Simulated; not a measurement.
An unnamed-code run. Input:

Unnamed-code input:
```yaml
crystal:
  lattice:
    - [0.0, 2.9615860778, 2.9615860778]
    - [2.9615860778, 0.0, 2.9615860778]
    - [2.9615860778, 2.9615860778, 0.0]
  atoms:
    - { symbol: Sr, position: [0.0, 0.0, 0.0] }
kpoints:
  mp_grid: { grid: [8, 8, 8] }
basis: { xc_grid: 2 }
hamiltonian:
  xc: pbesol
  pseudopotentials: { paw: { folder: ./paw }, kind: paw }
scf:
  occupations: { method: gaussian, width: 0.01 }
relax:
  f_tol: 0.01
  max_steps: 60
  cell: { stress_tol: 0.004 }
output: { eigenvalues: true }
```

Output (shortened):

```
Relaxation: its limit of steps is 60 (relax.max_steps)
Pseudopotentials: kind: paw
Pseudopotential: Sr, paw, valence charge 10
Functional definition: PBEsol
Crystal: 1 atoms, lattice volume = 51.952 Å³
Basis set: ecut = 420 eV, 965 PW (Γ), exchange–correlation on 60×60×60 points (8 copies of the dense FFT grid, shifted against one another)
Bands: 9, of which v1, the nominal top of the filled ones, is band 5 counted from 1 (4 counted from 0)
Symmetry: 48 space group operations
Space group: Fm-3m (ITA 225), of the structure as read, at distance tolerance 3.7e-5 Å
k-points: 29 of 512
PAW frozen core: Sr, regenerated for the run's functional, and the local potential with it
Initial density: superposition of atomic densities (chi_scale 0.1, normalization cell)
Initial wavefunctions: pseudopotential atomic-orbital guess
Eigensolver: davidson
Functional: x = pbesol(κ = 0.804, μ = 0.12345679012345678), c = pbesol(β = 0.046)
SCF iter   1: F=—  HF=-3492.236065 eV  |F-HF|=—  |Δ(HF+E_count)|=         —  Δρ=5.01e-3  dr2=1.82e-2  ethr=3.10e-3  ⟨swp⟩=7.9  Hψ=2467  notcnv=0
all-band conjugate gradients solve this SCF's bands
preconditioner: auto → none
SCF iter   2: F=—  HF=-3492.237436 eV  |F-HF|=—  |Δ(HF+E_count)|=   1.37e-3  Δρ=2.46e-3  dr2=4.00e-3  ethr=1.82e-4  ⟨swp⟩=2.1  Hψ=610  notcnv=0
SCF iter   3: F=—  HF=-3492.238103 eV  |F-HF|=—  |Δ(HF+E_count)|=   6.66e-4  Δρ=2.35e-4  dr2=2.12e-5  ethr=4.00e-5  ⟨swp⟩=2.0  Hψ=376  notcnv=0
SCF iter   4: F=—  HF=-3492.238124 eV  |F-HF|=—  |Δ(HF+E_count)|=   2.13e-5  Δρ=5.30e-5  dr2=1.12e-6  ethr=2.12e-7  ⟨swp⟩=2.9  Hψ=447  notcnv=0
SCF iter   5: F=-3492.238125 eV  HF=-3492.238125 eV  |F-HF|=4.38e-8  |Δ(HF+E_count)|=   8.91e-7  Δρ=1.66e-5  dr2=7.79e-8  ethr=1.00e-9  ⟨swp⟩=8.0  Hψ=1652  notcnv=0
SCF 1 converged in 5 iterations: F = -3492.238125 eV  dr2 = 7.79e-8
relax step   1: F+E_penalty+E_count = -3492.23812469 eV  Δ(F+E_penalty+E_count) = +0.000e0 eV  max|allowed force component| = 0.000e0 eV/Å  Δτ_max = 0.0000 Å  P = -0.102 GPa  Ω = 51.952 Å³  (5 SCF iters, dr2 threshold 1.00e-7 eV, accepted)
density extrapolation: transplant  |δρ|_rms = 4.905e-3 e/Å³  SAD shift = 9.858e-4 e/Å³
Crystal: 1 atoms, lattice volume = 51.808 Å³
Initial density: handed on by an earlier stage of this run
Initial wavefunctions: those handed on with the density
iter 1 solved again at ethr=1.14e-8 eV; its pass at ethr=3.10e-3 eV (dr2=1.14e-6 eV) is discarded
SCF iter   1: F=—  HF=-3492.238205 eV  |F-HF|=—  |Δ(HF+E_count)|=         —  Δρ=5.38e-5  dr2=1.45e-6  ethr=1.14e-8  ⟨swp⟩=3.3  Hψ=2629  notcnv=0
preconditioner: auto → none
SCF iter   2: F=—  HF=-3492.238205 eV  |F-HF|=—  |Δ(HF+E_count)|=   1.18e-7  Δρ=2.33e-5  dr2=3.09e-7  ethr=1.14e-8  ⟨swp⟩=1.0  Hψ=261  notcnv=0
SCF iter   3: F=-3492.238205 eV  HF=-3492.238205 eV  |F-HF|=5.44e-10  |Δ(HF+E_count)|=   8.69e-9  Δρ=2.30e-6  dr2=2.50e-9  ethr=2.60e-10  ⟨swp⟩=4.2  Hψ=1135  notcnv=0
SCF 2 converged in 3 iterations: F = -3492.238205 eV  dr2 = 2.50e-9
relax step   2: F+E_penalty+E_count = -3492.23820519 eV  Δ(F+E_penalty+E_count) = -8.050e-5 eV  max|allowed force component| = 0.000e0 eV/Å  Δτ_max = 0.0000 Å  P = -0.072 GPa  Ω = 51.808 Å³  energy of the carried Pulay correction = +1.897e-6 eV  (3 SCF iters, dr2 threshold 2.60e-8 eV, accepted)
density extrapolation: transplant  |δρ|_rms = 4.929e-3 e/Å³  SAD shift = 2.419e-3 e/Å³
Crystal: 1 atoms, lattice volume = 51.457 Å³
iter 1 solved again at ethr=5.13e-8 eV; its pass at ethr=3.10e-3 eV (dr2=5.13e-6 eV) is discarded
SCF iter   1: F=—  HF=-3492.238282 eV  |F-HF|=—  |Δ(HF+E_count)|=         —  Δρ=9.21e-5  dr2=4.82e-6  ethr=5.13e-8  ⟨swp⟩=3.1  Hψ=2690  notcnv=0
preconditioner: auto → none
SCF iter   2: F=—  HF=-3492.238283 eV  |F-HF|=—  |Δ(HF+E_count)|=   2.90e-7  Δρ=4.23e-5  dr2=1.10e-6  ethr=4.82e-8  ⟨swp⟩=1.0  Hψ=261  notcnv=0
SCF iter   3: F=-3492.238283 eV  HF=-3492.238283 eV  |F-HF|=2.19e-9  |Δ(HF+E_count)|=   1.07e-7  Δρ=3.69e-6  dr2=6.18e-9  ethr=1.31e-10  ⟨swp⟩=5.0  Hψ=1201  notcnv=0
SCF 3 converged in 3 iterations: F = -3492.238283 eV  dr2 = 6.18e-9
relax step   3: F+E_penalty+E_count = -3492.23828274 eV  Δ(F+E_penalty+E_count) = -7.755e-5 eV  max|allowed force component| = 0.000e0 eV/Å  Δτ_max = 0.0000 Å  P = +0.008 GPa  Ω = 51.457 Å³  energy of the carried Pulay correction = +6.541e-6 eV  (3 SCF iters, dr2 threshold 1.31e-8 eV, accepted)
density extrapolation: transplant  |δρ|_rms = 4.960e-3 e/Å³  SAD shift = 2.361e-4 e/Å³
Crystal: 1 atoms, lattice volume = 51.491 Å³
iter 1 solved again at ethr=4.75e-10 eV; its pass at ethr=3.10e-3 eV (dr2=4.75e-8 eV) is discarded
SCF iter   1: F=—  HF=-3492.238283 eV  |F-HF|=—  |Δ(HF+E_count)|=         —  Δρ=5.57e-6  dr2=2.14e-8  ethr=4.75e-10  ⟨swp⟩=3.1  Hψ=2621  notcnv=0
preconditioner: auto → none
SCF iter   2: F=—  HF=-3492.238283 eV  |F-HF|=—  |Δ(HF+E_count)|=   1.66e-7  Δρ=2.78e-6  dr2=5.17e-9  ethr=2.14e-10  ⟨swp⟩=1.0  Hψ=261  notcnv=0
SCF iter   3: F=-3492.238283 eV  HF=-3492.238283 eV  |F-HF|=0.00e0  |Δ(HF+E_count)|=  2.03e-10  Δρ=9.94e-8  dr2=2.21e-12  ethr=1.54e-12  ⟨swp⟩=4.3  Hψ=1060  notcnv=0
SCF 4 converged in 3 iterations: F = -3492.238283 eV  dr2 = 2.21e-12
relax step   4: F+E_penalty+E_count = -3492.23828307 eV  Δ(F+E_penalty+E_count) = -3.331e-7 eV  max|allowed force component| = 0.000e0 eV/Å  Δτ_max = 0.0000 Å  P =  0.000 GPa  Ω = 51.491 Å³  energy of the carried Pulay correction = +6.089e-6 eV  (3 SCF iters, dr2 threshold 1.54e-10 eV, accepted)
Crystal: 1 atoms, lattice volume = 51.491 Å³
Initial wavefunctions: pseudopotential atomic-orbital guess (no wavefunctions were taken with the density)
iter 1 solved again at ethr=6.83e-8 eV; its pass at ethr=3.10e-3 eV (dr2=6.83e-6 eV) is discarded
SCF iter   1: F=—  HF=-3492.238274 eV  |F-HF|=—  |Δ(HF+E_count)|=         —  Δρ=3.45e-6  dr2=8.70e-10  ethr=6.83e-8  ⟨swp⟩=4.1  Hψ=3576  notcnv=0
preconditioner: auto → none
SCF iter   2: F=—  HF=-3492.238278 eV  |F-HF|=—  |Δ(HF+E_count)|=   3.49e-6  Δρ=1.39e-6  dr2=1.15e-10  ethr=8.70e-12  ⟨swp⟩=3.5  Hψ=540  notcnv=0
SCF iter   3: F=—  HF=-3492.238278 eV  |F-HF|=—  |Δ(HF+E_count)|=  2.19e-10  Δρ=2.83e-7  dr2=1.10e-11  ethr=1.15e-12  ⟨swp⟩=2.0  Hψ=406  notcnv=0
SCF iter   4: F=—  HF=-3492.238278 eV  |F-HF|=—  |Δ(HF+E_count)|=  6.37e-12  Δρ=5.02e-8  dr2=2.76e-13  ethr=1.10e-13 (applied; sched 1.00e-12)  ⟨swp⟩=2.8  Hψ=413  notcnv=0
SCF iter   5: F=-3492.238278 eV  HF=-3492.238278 eV  |F-HF|=2.27e-12  |Δ(HF+E_count)|=  1.82e-12  Δρ=1.05e-8  dr2=2.63e-14  ethr=1.00e-12  ⟨swp⟩=5.0  Hψ=851  notcnv=0
SCF 5 converged in 5 iterations: F = -3492.238278 eV  dr2 = 2.63e-14
relax step   5: F+E_penalty+E_count = -3492.23827783 eV  Δ(F+E_penalty+E_count) = +5.240e-6 eV  max|allowed force component| = 0.000e0 eV/Å  Δτ_max = 0.0000 Å  P =  0.000 GPa  Ω = 51.491 Å³  stress off target by 4.82e-4 GPa  SCF on the basis re-selected at this cell (its energy is not comparable with the rows above)  (5 SCF iters)
basis re-selected at this cell: Δ(F+E_penalty+E_count) = +5.240e-6 eV, ΔP =  0.000 GPa vs the last step
SCF converged after 5 iterations
Stability not checked (too_few_readings)
Free energy (F): -3492.238278 eV
Harris-Foulkes:  -3492.238278 eV  (|F-HF|=2.27e-12)
Internal energy: -3492.238241 eV  (E = F + TS)
E sigma→0 (E₀):  -3492.238260 eV
Entropy (-TS):   -0.000037 eV (-0.037 meV/atom)
Fermi energy:    5.515235 eV
--- Per-component energies (eV) ---
  E_band       = -130.859596
  E_kinetic    = 229.504454
  E_local      = -772.856000  (includes V_loc(G=0)·N_el)
  E_nonlocal   = 235.337885
  E_hartree    = 186.492638
  E_xc         = -171.682982
  E_vxc        = -152.627505  (∫ρ·V_xc dr)
  E_paw        = -2640.203120  (= ΣΔE_a)
  E_vpaw       = -43.203692  (= ΣTr[D̂ρ^β])
  E_aug_tail   = -0.000016  (compensation charges beyond the density's cutoff)
  E_ewald      = -558.965447
  E_core_change = 0.134348  (= ΣΔE_core)
  E_smearing   = -0.000037  (= −TS)
  E_closure    = 0.000000  (closes the sum)
  Σ components = -3492.238278   (vs F -3492.238278, Δ=0.00e0)
  [band-id]    e_kinetic+e_local+e_nonlocal+2·e_hartree+e_vxc+e_vpaw+e_augmentation_tail = -130.859599   (vs E_band -130.859596, Δ=-2.75e-6)
--- Forces (eV/Å), atoms counted from 1 ---
  atom   1  Sr     0.00000000     0.00000000     0.00000000
  max |Σ_I F_I| component: 0.0 eV/Å
--- Stress (GPa, compression-positive) ---
       -0.000482       0.000000       0.000000
        0.000000      -0.000482       0.000000
        0.000000       0.000000      -0.000482
  P = ⅓ Tr σ = -0.0005 GPa (-0.005 kbar)
  The stress holds the Pulay correction. Without it, at fixed plane waves, as pw.x and ABINIT print it: P = -0.0026 GPa
  The stress includes an estimate of the error left by incomplete SCF convergence (largest component 0.0000 GPa).
--- Band table (eV; the first three rows and the last of 29) ---
  k-point 0: bands = ["-30.9201", "-12.8068", "-12.8068", "-12.8068", "1.7138", "7.8803", "7.8803", "7.8803", "9.4647"]
  k-point 1: bands = ["-30.9173", "-12.8449", "-12.8118", "-12.8118", "1.9798", "7.4923", "7.9946", "7.9946", "9.3165"]
  k-point 2: bands = ["-30.9105", "-12.9349", "-12.8239", "-12.8239", "2.7119", "6.7518", "8.0420", "8.0420", "9.4000"]
  k-point 28: bands = ["-30.8945", "-12.9711", "-12.9711", "-12.9006", "5.5034", "6.1345", "6.1345", "7.8517", "10.9364"]
  band table: 9 of 9 bands, residual norms ≤ 1.0e-3 eV
--- Relaxed structure (4 steps of the walk, 4 accepted, 1 SCFs on fresh bases) ---
  F+E_penalty+E_count = -3492.23827783 eV   max|allowed force component| = 0.000e0 eV/Å   (the final SCF, on the basis selected at the relaxed cell)
to start a new deck from the relaxed geometry:
  cell:  # Å, volume = 51.4908 Å³
    - [0.0, 2.952793807859937, 2.952793807859937]
    - [2.952793807859937, 0.0, 2.952793807859937]
    - [2.952793807859937, 2.952793807859937, 0.0]
  atoms:
    - { symbol: Sr, position: [0.0, 0.0, 0.0] }
```

Cost: around 6 core-seconds (rough) on shared cores.

The cell was relaxed with PBEsol under the symmetry of its start. Fcc strontium is a metal, and 8×8×8 k-points with a smearing of 0.01 eV sample its Fermi surface coarsely: the Fermi energy and the small changes of pressure and volume here aren't shown to be converged with the mesh. Scalar-relativistic: spin–orbit coupling is off unless named, which matters more the heavier the elements.

Potentials: the earlier of the program's two PAW sets. The files were generated under PBE; for other functionals the program regenerates the frozen cores, and for LDA and PBEsol the local potential too.

The unnamed code is a plane-wave DFT program.
